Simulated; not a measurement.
Ag$_{2}$S in space group Cmcm (No. 63; Ag on 4b, Ag on 4c, S on 4c) at seven volumes, plane-wave PAW PBEsol, shape and atoms relaxed at each. One row is withheld.

```tsv
V (Å³/atom)	P (GPa)	gap on the k-mesh (eV)
17.638	2.95	0.28
18.219	?	?
18.800	0.79	0.76
19.382	0.00	0.95
19.963	-0.34	0.93
20.545	-0.65	0.87
21.126	-1.06	0.84
```

### Question
Fit the shown pressures and predict the withheld one.

### Answer
P = (3/2)B₀(x^(7/2) − x^(5/2))[1 + (3/4)(B′ − 4)(x − 1)] with x = (V₀/V)^(2/3). Least squares on the six rows gives V₀ = 19.482 Å³/atom, B₀ = 18.6 GPa, B′ = 9.90. At V = 18.219, x = 1.0457 and P = 1.71 GPa. The run itself gave 1.81 GPa.

### Question
Do the same for the gap.

### Answer
A parabola in y = ln(V/V₀) gives E_g = 0.91 + (2.2)y + (-42)y² eV; at y = -0.0670 that is 0.58 eV. The run gave 0.51 eV, so a single parabola does not describe the gap well over this range; the band edges may move to other bands or points, which was not checked here.

The workflow started from a Materials Project entry (that database holds measured and hypothetical structures alike); the Crystallography Open Database copy checked does not list it. COD files the formula under space group No. 4, 14, so this cell is another polymorph or a model. Whether it is the stable phase at ambient conditions was not checked. Symmetry was held in the PBEsol relaxation; its stability against distortions is not shown here. The run is not spin-polarised. Spin–orbit coupling is left out wherever it is not named.

Potentials: the later of the program's two PAW sets.
